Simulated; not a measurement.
A run. Input:

Input:
```yaml
crystal:
  lattice:
    - [5.5008501188, 0.0, 0.0]
    - [0.0, 6.2355159373, 0.0]
    - [0.0, 0.0, 5.1008557427]
  atoms:
    - { symbol: Sn, position: [0.6035722758, 0.8776707004, 0.9964405289] }
    - { symbol: Sn, position: [0.3964277242, 0.1223292996, 0.4964405289] }
    - { symbol: Sn, position: [0.8964277242, 0.3776707004, 0.4964405289] }
    - { symbol: Sn, position: [0.1035722758, 0.6223292996, 0.9964405289] }
    - { symbol: Be, position: [0.0747501357, 0.1244364083, 0.9995613484] }
    - { symbol: Be, position: [0.9252498643, 0.8755635917, 0.4995613484] }
    - { symbol: Be, position: [0.4252498643, 0.6244364083, 0.4995613484] }
    - { symbol: Be, position: [0.5747501357, 0.3755635917, 0.9995613484] }
    - { symbol: N, position: [0.6031730848, 0.8528079471, 0.4036203316] }
    - { symbol: N, position: [0.3968269152, 0.1471920529, 0.9036203316] }
    - { symbol: N, position: [0.8968269152, 0.3528079471, 0.9036203316] }
    - { symbol: N, position: [0.1031730848, 0.6471920529, 0.4036203316] }
    - { symbol: N, position: [0.5527697725, 0.3985222543, 0.3463977911] }
    - { symbol: N, position: [0.4472302275, 0.6014777457, 0.8463977911] }
    - { symbol: N, position: [0.9472302275, 0.8985222543, 0.8463977911] }
    - { symbol: N, position: [0.0527697725, 0.1014777457, 0.3463977911] }
kpoints:
  mp_grid: { grid: [5, 5, 6] }
hamiltonian:
  xc: r2scan
  pseudopotentials: { paw: { folder: ./paw }, kind: paw }
scf:
  occupations: { method: gaussian, width: 0.01 }
relax:
  f_tol: 0.002
  max_steps: 60
  cell: { stress_tol: 0.03 }
output: { eigenvalues: true }
```

Output (shortened):

```
Pseudopotential: Sn, paw, valence charge 14
Pseudopotential: Be, paw, valence charge 2
Pseudopotential: N, paw, valence charge 5
Functional definition: r2SCAN
Crystal: 16 atoms, lattice volume = 174.963 Å³
Basis set: ecut = 500 eV, 4445 PW (Γ), exchange–correlation on 180×192×160 points (64 copies of the dense FFT grid, shifted against one another)
Bands: 68, of which v1, the nominal top of the filled ones, is band 52 counted from 1 (51 counted from 0)
Symmetry: 4 space group operations
Space group: Pna21 (ITA 33), of the structure as read, at distance tolerance 5.6e-5 Å
k-points: 36 of 150 (time reversal used)
SCF iter   1: F=—  HF=-27617.741343 eV  |F-HF|=—  |Δ(HF+E_count)|=         —  Δρ=9.90e-2  dr2=2.14e1  dr2_τ=2.48e0  ethr=3.10e-3  ⟨swp⟩=6.2  Hψ=10325  notcnv=0  defer=136
preconditioner: auto → Resta (q_TF=auto, 2.502 Å⁻¹)
SCF iter   2: F=—  HF=-27613.431575 eV  |F-HF|=—  |Δ(HF+E_count)|=    4.31e0  Δρ=4.21e-2  dr2=2.16e0  dr2_τ=4.18e-1  ethr=3.10e-3  ⟨swp⟩=3.0  Hψ=4470  notcnv=0  defer=339
SCF iter   3: F=—  HF=-27613.948571 eV  |F-HF|=—  |Δ(HF+E_count)|=   5.17e-1  Δρ=1.87e-2  dr2=5.11e-1  dr2_τ=2.60e-2  ethr=2.08e-3  ⟨swp⟩=2.9  Hψ=4154  notcnv=0  defer=339
SCF iter   4: F=—  HF=-27613.979753 eV  |F-HF|=—  |Δ(HF+E_count)|=   3.12e-2  Δρ=2.60e-3  dr2=1.05e-2  dr2_τ=8.24e-4  ethr=4.91e-4  ⟨swp⟩=2.2  Hψ=3198  notcnv=0  defer=339
SCF iter   5: F=—  HF=-27613.981312 eV  |F-HF|=—  |Δ(HF+E_count)|=   1.56e-3  Δρ=7.25e-4  dr2=5.92e-4  dr2_τ=2.92e-5  ethr=1.01e-5  ⟨swp⟩=2.7  Hψ=4147  notcnv=0  defer=339
SCF iter   6: F=—  HF=-27613.981531 eV  |F-HF|=—  |Δ(HF+E_count)|=   2.20e-4  Δρ=2.20e-4  dr2=8.90e-5  dr2_τ=1.12e-5  ethr=5.70e-7  ⟨swp⟩=2.8  Hψ=4138  notcnv=0  defer=339
SCF iter   7: F=—  HF=-27613.981484 eV  |F-HF|=—  |Δ(HF+E_count)|=   4.74e-5  Δρ=9.55e-5  dr2=1.62e-5  dr2_τ=2.52e-6  ethr=8.56e-8  ⟨swp⟩=2.0  Hψ=3489  notcnv=0  defer=339
SCF iter   8: F=—  HF=-27613.981482 eV  |F-HF|=—  |Δ(HF+E_count)|=   2.14e-6  Δρ=1.78e-5  dr2=3.89e-7  dr2_τ=1.67e-8  ethr=1.56e-8  ⟨swp⟩=2.0  Hψ=2904  notcnv=0  defer=339
SCF iter   9: F=-27613.981482 eV  HF=-27613.981482 eV  |F-HF|=3.29e-9  |Δ(HF+E_count)|=   2.09e-7  Δρ=2.53e-6  dr2=8.73e-9  dr2_τ=2.86e-10  ethr=9.62e-11  ⟨swp⟩=15.2  Hψ=13774  notcnv=0
SCF 1 converged in 9 iterations: F = -27613.981482 eV  dr2 = 8.73e-9
relax step   1: F+E_penalty+E_count = -27613.98148178 eV  Δ(F+E_penalty+E_count) = +0.000e0 eV  max|allowed force component| = 1.219e-3 eV/Å  Δτ_max = 0.0000 Å  P = +0.001 GPa  Ω = 174.963 Å³  (9 SCF iters, dr2 threshold 1.00e-7 eV, accepted)
Crystal: 16 atoms, lattice volume = 174.963 Å³
iter 1 solved again at ethr=1.41e-7 eV; its pass at ethr=3.10e-3 eV (dr2=1.46e-4 eV) is discarded
SCF iter   1: F=—  HF=-27613.981524 eV  |F-HF|=—  |Δ(HF+E_count)|=         —  Δρ=2.71e-6  dr2=1.00e-8  dr2_τ=3.67e-10  ethr=1.41e-7  ⟨swp⟩=6.5  Hψ=19561  notcnv=0
preconditioner: auto → Resta (q_TF=auto, 2.502 Å⁻¹)
SCF iter   2: F=—  HF=-27613.981482 eV  |F-HF|=—  |Δ(HF+E_count)|=   4.24e-5  Δρ=1.45e-6  dr2=2.98e-9  dr2_τ=3.02e-10  ethr=9.63e-12  ⟨swp⟩=3.7  Hψ=6056  notcnv=0
SCF iter   3: F=—  HF=-27613.981482 eV  |F-HF|=—  |Δ(HF+E_count)|=   1.61e-9  Δρ=7.82e-7  dr2=9.26e-10  dr2_τ=3.60e-11  ethr=2.87e-12  ⟨swp⟩=2.0  Hψ=3572  notcnv=0
SCF iter   4: F=-27613.981482 eV  HF=-27613.981482 eV  |F-HF|=4.00e-11  |Δ(HF+E_count)|=  7.35e-10  Δρ=1.23e-7  dr2=2.01e-11  dr2_τ=2.68e-12  ethr=1.00e-12  ⟨swp⟩=5.1  Hψ=10851  notcnv=0
SCF 2 converged in 4 iterations: F = -27613.981482 eV  dr2 = 2.01e-11
relax step   2: F+E_penalty+E_count = -27613.98148178 eV  Δ(F+E_penalty+E_count) = -1.881e-9 eV  max|allowed force component| = 1.207e-3 eV/Å  Δτ_max = 0.0000 Å  P = +0.001 GPa  Ω = 174.963 Å³  stress off target by 7.93e-3 GPa  SCF on the basis re-selected at …
basis re-selected at this cell: Δ(F+E_penalty+E_count) = -1.881e-9 eV, ΔP = +0.000 GPa vs the last step
the relaxation is at rest under the 4 symmetry operations that the run kept from its start: a minimum is not shown …
SCF converged after 4 iterations
Stability not checked: this state was not tested for a lower state beside it, because too few of the mixer's solves of this state at the end of the SCF gave a …
Free energy (F): -27613.981482 eV
Harris-Foulkes:  -27613.981482 eV  (|F-HF|=4.00e-11)
Internal energy: -27613.981482 eV  (E = F + TS)
E sigma→0 (E₀):  -27613.981482 eV
Fermi energy:    10.813990 eV
--- Per-component energies (eV) ---
  E_band       = -212.520635
  E_kinetic    = 1790.480524
  E_local      = -5443.431366  (includes V_loc(G=0)·N_el)
  E_nonlocal   = 872.874660
  E_hartree    = 2560.238003
  E_xc         = -1009.652564
  E_vxc        = -1093.891013  (∫ρ·V_xc dr)
  E_paw        = -18868.940478  (= ΣΔE_a)
  E_vpaw       = -1522.191643  (= ΣTr[D̂ρ^β])
  E_aug_tail   = 0.000304  (compensation charges beyond the density's cutoff)
  E_vtau       = 63.161594  (kinetic-family band-sum trace: ∫τ·v_τ [+ j·A + Jᵃ·Aᵃ] dr)
  E_ewald      = -7518.207222
  E_core_change = 2.656658  (= ΣΔE_core)
  E_smearing   =  0.000000  (= −TS)
  E_closure    = 0.000000  (closes the sum)
  Σ components = -27613.981482   (vs F -27613.981482, Δ=0.00e0)
  [band-id]    e_kinetic+e_local+e_nonlocal+2·e_hartree+e_vxc+e_vpaw+e_augmentation_tail+e_vtau = -212.520934   (vs E_band -212.520635, Δ=-2.99e-4)
--- Forces (eV/Å), atoms counted from 1 ---
  atom   1  Sn     0.00120681    -0.00100457     0.00046540
  atom   2  Sn    -0.00120681     0.00100457     0.00046540
  atom   3  Sn    -0.00120681    -0.00100457     0.00046540
  atom   4  Sn     0.00120681     0.00100457     0.00046540
  atom   5  Be     0.00021776    -0.00013102    -0.00032096
  atom   6  Be    -0.00021776     0.00013102    -0.00032096
  atom   7  Be    -0.00021776    -0.00013102    -0.00032096
  atom   8  Be     0.00021776     0.00013102    -0.00032096
  atom   9  N      0.00001174    -0.00094595    -0.00095276
  atom  10  N     -0.00001174     0.00094595    -0.00095276
  atom  11  N     -0.00001174    -0.00094595    -0.00095276
  atom  12  N      0.00001174     0.00094595    -0.00095276
  atom  13  N      0.00048895     0.00107877     0.00083891
  atom  14  N     -0.00048895    -0.00107877     0.00083891
  atom  15  N     -0.00048895     0.00107877     0.00083891
  atom  16  N      0.00048895    -0.00107877     0.00083891
  max |Σ_I F_I| component: 1.22e-4 eV/Å
--- Stress (GPa, compression-positive) ---
        0.007927       0.000000       0.000000
        0.000000      -0.003672       0.000000
        0.000000       0.000000      -0.001334
  P = ⅓ Tr σ = 0.0010 GPa (0.010 kbar)
--- Band table (eV; the first three rows and the last of 36) ---
  k-point 0: bands = ["-11.6907", "-11.6830", "-11.6809", "-11.6704", "-11.6511", "-11.5614", "-11.5583", "-11.4450", "-11.4078", "-11.4067", "-11.3815", "-11.3503", "-11.3492", "-11.3429", "-11.3149", "-11.3042", "-11.2999", "-11.2691", "-11.2360", …
  k-point 1: bands = ["-11.6873", "-11.6804", "-11.6757", "-11.6695", "-11.6488", "-11.5593", "-11.5466", "-11.4426", "-11.4086", "-11.4068", "-11.3918", "-11.3617", "-11.3476", "-11.3356", "-11.3156", "-11.3016", "-11.2972", "-11.2700", "-11.2398", …
  k-point 2: bands = ["-11.6793", "-11.6786", "-11.6711", "-11.6688", "-11.6278", "-11.5678", "-11.5077", "-11.4380", "-11.4196", "-11.4141", "-11.4043", "-11.3884", "-11.3400", "-11.3250", "-11.3078", "-11.2939", "-11.2916", "-11.2716", "-11.2537", …
  k-point 35: bands = ["-11.7073", "-11.7073", "-11.6785", "-11.6785", "-11.5401", "-11.5401", "-11.5126", "-11.5126", "-11.4092", "-11.4092", "-11.3757", "-11.3757", "-11.3353", "-11.3353", "-11.3275", "-11.3275", "-11.2581", "-11.2581", "-11.2447", …
--- Relaxed structure (1 steps of the walk, 1 accepted, 1 SCFs on fresh bases) ---
  F+E_penalty+E_count = -27613.98148178 eV   max|allowed force component| = 1.207e-3 eV/Å   (the final SCF, on the basis selected at the relaxed cell)
  cell:  # Å, volume = 174.9626 Å³
    - [5.5008501188, 0.0, 0.0]
    - [0.0, 6.2355159373, 0.0]
    - [0.0, 0.0, 5.1008557427]
  atoms:
    - { symbol: Sn, position: [0.6035722758, 0.8776707004000002, 0.9964405289000002] }
    - { symbol: Sn, position: [0.3964277242, 0.12232929960000002, 0.49644052890000007] }
    - { symbol: Sn, position: [0.8964277242, 0.37767070040000006, 0.49644052890000007] }
    - { symbol: Sn, position: [0.1035722758, 0.6223292996000002, 0.9964405289000002] }
    - { symbol: Be, position: [0.0747501357, 0.12443640830000001, 0.9995613484000001] }
    - { symbol: Be, position: [0.9252498643000001, 0.8755635917000001, 0.49956134840000005] }
    - { symbol: Be, position: [0.4252498643, 0.6244364083000001, 0.49956134840000005] }
    - { symbol: Be, position: [0.5747501357000001, 0.37556359170000003, 0.9995613484000001] }
    - { symbol: N, position: [0.6031730848000001, 0.8528079471000002, 0.40362033160000005] }
    - { symbol: N, position: [0.3968269152, 0.14719205290000004, 0.9036203316000002] }
    - { symbol: N, position: [0.8968269152, 0.3528079471000001, 0.9036203316000002] }
    - { symbol: N, position: [0.1031730848, 0.6471920529000001, 0.40362033160000005] }
    - { symbol: N, position: [0.5527697725, 0.39852225430000005, 0.3463977911000001] }
    - { symbol: N, position: [0.4472302275000001, 0.6014777457000001, 0.8463977911000001] }
    - { symbol: N, position: [0.9472302275, 0.8985222543000001, 0.8463977911000001] }
    - { symbol: N, position: [0.0527697725, 0.10147774570000001, 0.3463977911000001] }
```

Cost: around 4 core-minutes (rough) on shared cores.

Space group Pna2_1. The start of the workflow was typed in or built on a structure type; neither database checked (COD, Materials Project) lists it. Its standing as an ambient phase is unchecked. Symmetry was held in the r²SCAN relaxation; whether a distortion lowers the energy is not shown. Spin–orbit coupling is left out wherever it is not named.

Potentials: the earlier of the program's two PAW sets. The files were generated under PBE; for other functionals the program regenerates the frozen cores, and for LDA and PBEsol the local potential too.

The program is a plane-wave DFT code.
